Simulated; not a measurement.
## ThH2-type PaH2

The computed numbers are results of PBEsol, scalar-relativistic (collinear spin) in a plane-wave PAW code at 420 eV, 12×12×12 k-mesh, Gaussian smearing of 0.05 eV. The datasets are the program's generated set soft_2.

```
Pa H
1.0
    -2.00336    2.00336    1.99287
     2.00336   -2.00336    1.99287
     2.00336    2.00336   -1.99287
Pa H
1 2
Direct
  0.00000 0.00000 0.00000
  0.75000 0.25000 0.50000
  0.25000 0.75000 0.50000
```

This is a trial structure made by placing the elements on a prototype's sites, so it needn't be the stable form.

Magnetic state: non-magnetic, site spin moments none.

Cell and atoms are those of this level's equilibrium.

The cell has space group I4/mmm (read at 0.01 Å). In it the stress is 0.00, 0.00, 0.00, 0.00, 0.00, 0.00 GPa and the largest force component 0.000 eV/Å. Each change below starts from this cell, without further relaxation. Stress is in GPa, positive in compression, in the order xx, yy, zz, yz, xz, xy; energies are counted from the cell above and are free energies with the smearing's entropy, which match forces and stress in a metal.

**Question.** What happens when atom 1 (Pa) is moved by 0.20 Å along x?

**Answer.** The energy changes by 183.5 meV per cell, and the force on it along the shift is -1.907 eV/Å (−F/u = 9.54 eV/Å²). Stress: 5.62, -1.05, 1.39, 0.00, 0.00, 0.00.
| atom | Fx (eV/Å) | Fy | Fz |
| --- | --- | --- | --- |
| Pa1 | -1.907 | 0.000 | 0.000 |
| H2 | 0.954 | 0.000 | -0.219 |
| H3 | 0.954 | 0.000 | 0.219 |
In a harmonic crystal the energy would rise by −½F·u = ½ × 9.54 × 0.20² eV = 190.7 meV, close to the run's value; the rest is anharmonic or numerical.

**Question.** What stress follows from an engineering strain of -1 % in xx, atoms carried along?

**Answer.** 3.55, 0.25, 0.60, 0.00, 0.00, 0.00 GPa; the energy changes by 3.5 meV per cell.
```tsv
atom	Fx (eV/Å)	Fy	Fz
Pa1	0.000	0.000	0.000
H2	0.000	0.000	-0.045
H3	0.000	0.000	0.045
```
The change of the stress over the strain gives a clamped-atom stiffness of about 355 GPa for this component, a secant value that lies under the elastic constant in tension and over it in compression, by several per cent for each per cent of strain.
In a harmonic crystal the energy would rise by V(½Cε² − σ₀ε), with σ₀ the stress of the unstrained cell, = 3.5 meV, which matches.

These numbers lack spin–orbit coupling. The run wasn't fully tested for a lower electronic state. The starting moments died out; a magnetic state reached from other starts isn't excluded.

Run times: 3 timed runs behind this (inputs of 3 atoms) took 13 to 23 s of wall time each, on 4 threads of Arm Neoverse N1. Launch command: `dft run input.yaml --threads 4 --pin off --max-ram 4096MiB --backend cpu --events-out ev --progress --plain --runs-dir out`. The hosts were shared, so the times are rough. The program was a development build.
